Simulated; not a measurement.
hypothetical Ti (diamond)

```
Ti
1.0
    0.00000     2.75949     2.75949
    2.75949     0.00000     2.75949
    2.75949     2.75949     0.00000
Ti
2
Cartesian
  1.37974   1.37974   1.37974
  0.00000   0.00000   0.00000
```

The slice is a {100} plane (indices of the conventional cell) through the point (0.250, 0.250, 0.250) (fractional), spanned by u = [100] and v = [0 1 -1] in vectors of this cell: u (3.90 Å) and v (3.90 Å, at 90° to u). It covers one period; positions are fractions (u, v).

Calculation: PBEsol (plane waves to 420 eV, PAW, scalar-relativistic). k mesh 15×15×15. Inside the PAW spheres the values are not all-electron values, and peaks at nuclei hang on which shells count as valence. Ti is run without spin polarisation. Ti was placed on the diamond prototype; in this space group it isn't among the measured cells at hand, so it is a hypothetical phase, unless it forms under other conditions; the measured cells at hand have space group No. 194 (hcp, the ambient phase) or 229 (bcc, the high-temperature phase). Ti was relaxed with its symmetry unable to fall.

Three fields on this plane, each scaled to ten steps between its own extremes (0 low, 9 high; the total valence density on a logarithmic scale, the potential cut 8 eV below its top; x marks points blanked near nuclei; v = 0 in the bottom row):

Map A
```
|xxxxxxx01334443310xxxxxx|
|xxxxxx0023444443200xxxxx|
|xxxxxx0134555554310xxxxx|
|xxxxx002455666554200xxxx|
|xxxx00245667776654200xxx|
|xx000245677777776542000x|
|000124567888888876542100|
|112345678889998887654321|
|233456788999999988765433|
|334556788999999988765543|
|444567789999999998776544|
|444567789999999998776544|
|444567789999999998776544|
|334556788999999988765543|
|233456788999999988765433|
|112345678889998887654321|
|000124567888888876542100|
|xx000245677777776542000x|
|xxxx00245667776654200xxx|
|xxxxx002455666554200xxxx|
|xxxxxx0134555554310xxxxx|
|xxxxxx0023444443200xxxxx|
|xxxxxxx01334443310xxxxxx|
|xxxxxxx01234443310xxxxxx|
```

Map B
```
|xxxxxxx02555455520xxxxxx|
|xxxxxx0036655566300xxxxx|
|xxxxxx0147765677410xxxxx|
|xxxxx003687666786300xxxx|
|xxxx00258987678985200xxx|
|xx000247998767899742000x|
|000135799976667999753100|
|223468999865456899986432|
|556789998643334689998765|
|556778876432223467887765|
|555667765321112356776655|
|445566664321112346666554|
|555667765321112356776655|
|556778876432223467887765|
|556789998643334689998765|
|223468999865456899986432|
|000135799976667999753100|
|xx000247998767899742000x|
|xxxx00258987678985200xxx|
|xxxxx003687666786300xxxx|
|xxxxxx0147765677410xxxxx|
|xxxxxx0036655566300xxxxx|
|xxxxxxx02555455520xxxxxx|
|xxxxxxx02555455520xxxxxx|
```

Map C
```
|xxxxxxx86555555568xxxxxx|
|xxxxxx9765555555679xxxxx|
|xxxxxx8655444445568xxxxx|
|xxxxx976544434445679xxxx|
|xxxx97654433333445679xxx|
|xx987654333222333456789x|
|887665433222222233456678|
|666554332211111223345566|
|655544322111011122344555|
|555443321100000112334455|
|555443221100000112234455|
|555433221000000012233455|
|555443221100000112234455|
|555443321100000112334455|
|655544322111011122344555|
|666554332211111223345566|
|887665433222222233456678|
|xx987654333222333456789x|
|xxxx97654433333445679xxx|
|xxxxx976544434445679xxxx|
|xxxxxx8655444445568xxxxx|
|xxxxxx9765555555679xxxxx|
|xxxxxxx86555555568xxxxxx|
|xxxxxxx86655555668xxxxxx|
```

**Question.** Assign the maps to these fields: electron localisation function (ELF); valence electron density; electrostatic potential energy of an electron, from the cell's mean.

**Answer.** A is the electrostatic potential energy of an electron, from the cell's mean; B is the electron localisation function (ELF); C is the valence electron density.
